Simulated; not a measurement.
PaGe2 (MoSi2-type structure)

Computed with an electronic-structure code (plane waves, PAW, 420 eV cutoff): PBE, scalar-relativistic, collinear spin, Γ-centred 14×14×14 mesh, 0.05 eV Gaussian smearing; PAW files: the program's generated set soft_2.

```
CELL_PARAMETERS angstrom
-1.75459 1.75459 4.99134
1.75459 -1.75459 4.99134
1.75459 1.75459 -4.99134
ATOMIC_POSITIONS crystal
Pa 0.00000 0.00000 0.00000
Ge 0.30921 0.30921 0.00000
Ge 0.69079 0.69079 0.00000
```

The structure was built from a prototype; whether the compound forms in it isn't claimed.

The geometry is fixed. Moments are started on Pa in several ways. q is the propagation vector of an order in a doubled cell, in units of this cell's reciprocal vectors; doubled cells take an equivalent mesh or are counted from a ferromagnetic run in the same cell, unless said otherwise. Energies count from the first row, the state in which the cell was relaxed.

The starts:
- ferromagnetic
- no spin polarisation
- antiparallel, q = (0, 0, 1/2)

Which start ends lowest, and how far above it lies the solution without spin polarisation?

No start ends more than 0.5 meV/atom under the solution without spin polarisation, so no stable magnetic order is resolved.

```json
{"start": "ferromagnetic", "largest typed moment (μB)": "0.12*", "ΔE (meV/atom)": "0.0", "gap on the mesh (eV)": "metal", "P (GPa)": "0.0", "final spin moments (μB)": "Pa 0.10"}
{"start": "no spin polarisation", "largest typed moment (μB)": "0.00", "ΔE (meV/atom)": "0.1", "gap on the mesh (eV)": "metal", "P (GPa)": "0.0", "final spin moments (μB)": "none"}
{"start": "antiparallel, q = (0, 0, 1/2)", "largest typed moment (μB)": "2.00", "ΔE (meV/atom)": "0.1", "gap on the mesh (eV)": "metal", "P (GPa)": "0.0", "final spin moments (μB)": "none"}
```

A star marks runs that didn't start from the typed moments alone: the program put its own moment for the open shell in their place.

2 further starts are left out (unconverged or without a whole record).

The moments vanished in: antiparallel, q = (0, 0, 1/2).

Only orders that fit these small cells were tried, so the real crystal's order may be another.

These numbers lack spin–orbit coupling. Site moments are of spin, integrated over atomic spheres.

Run times: 5 of the runs behind this (inputs of 3 to 6 atoms) needed 17 s to 3.2 min of wall time each (median 1.8 min), on 2 threads (processor not recorded). For example: PBE single point (3 runs, 3 to 6 atoms), 17 s to 3.2 min each; PBE fixed-volume relaxation (3 atoms), 1.8 min. The times give a sense of scale, and aren't a controlled comparison. The program was a development build.
